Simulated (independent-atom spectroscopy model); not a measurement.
X-ray reflectivity of TiO₂ / MgO

Calculated: specular X-ray reflectivity by Parratt recursion with Névot-Croce roughness and Henke factors; no beam divergence or background; θ is the grazing angle of incidence, not 2θ. Photon energy 10000 eV; layers from the top.

| layer | density (g/cm³) | thickness (nm) | roughness of its top (nm) |
| --- | --- | --- | --- |
| TiO₂ | 4.16 | 20 | 0.15 |
| MgO | 3.58 | substrate | 0.63 |

```csv
θ (°),log₁₀ R
0.09,-0.01
0.13,-0.02
0.17,-0.03
0.21,-0.06
0.25,-0.53
0.29,-1.30
0.33,-1.51
0.37,-1.71
0.41,-2.08
0.45,-2.28
0.49,-2.32
0.53,-2.49
0.57,-2.75
0.61,-2.87
0.65,-2.88
0.69,-2.99
0.73,-3.20
0.77,-3.31
0.81,-3.31
0.85,-3.38
0.89,-3.54
0.93,-3.66
0.97,-3.67
1.01,-3.70
1.05,-3.82
1.09,-3.94
1.13,-3.98
1.17,-3.99
1.21,-4.06
1.25,-4.18
1.29,-4.24
1.33,-4.25
1.37,-4.29
1.41,-4.38
1.45,-4.46
1.49,-4.48
1.53,-4.50
1.57,-4.57
1.61,-4.65
1.65,-4.68
1.69,-4.71
1.73,-4.75
1.77,-4.82
1.81,-4.86
1.85,-4.89
1.89,-4.92
1.93,-4.98
1.97,-5.03
2.01,-5.06
2.05,-5.09
```

The reflectivity stays below one half from 0.25° on. Away from its ends the grid shows no minima deeper than 0.02 in log₁₀ R, and log₁₀ R is -5.1 at 2.05°.
